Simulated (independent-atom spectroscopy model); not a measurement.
**GePb₂S₄: electron backscattering and penetration**

Material: GePb₂S₄, density 5.509 g/cm³ (from a DFT-relaxed cell). Simulated by single-scattering Monte Carlo in a thick homogeneous target (6000 tracks per energy, so values carry statistical noise): Dirac partial-wave elastic cross sections of free atoms and continuous slowing down by the Joy-Luo formula, without straggling or secondary electrons. Tracks are followed down to 3 % of the beam energy or 100 eV, whichever is larger.

Input settings:

```yaml
task: "sem"
elements: ["Ge", "Pb", "S"]
counts: [1, 2, 4]
density: 5.509   # g/cm^3
beam_energy: [5, 10, 20]   # keV
tilt: 30   # deg
```

Beam tilt 30° from the normal.

| beam (keV) | backscatter coefficient | mean exit energy / beam energy | depth holding 99 % of tracks (nm) | median deposition depth (nm) | radius holding 90 % of exits (nm) |
| --- | --- | --- | --- | --- | --- |
| 5 | 0.42 | 0.73 | 210 | 57 | 110 |
| 10 | 0.43 | 0.75 | 580 | 170 | 310 |
| 20 | 0.45 | 0.76 | 1700 | 490 | 930 |

Run: 0.86 s of CPU time on 1 thread of Intel(R) Xeon(R) Processor @ 2.60GHz (shared host), peak memory 0.87 GiB.
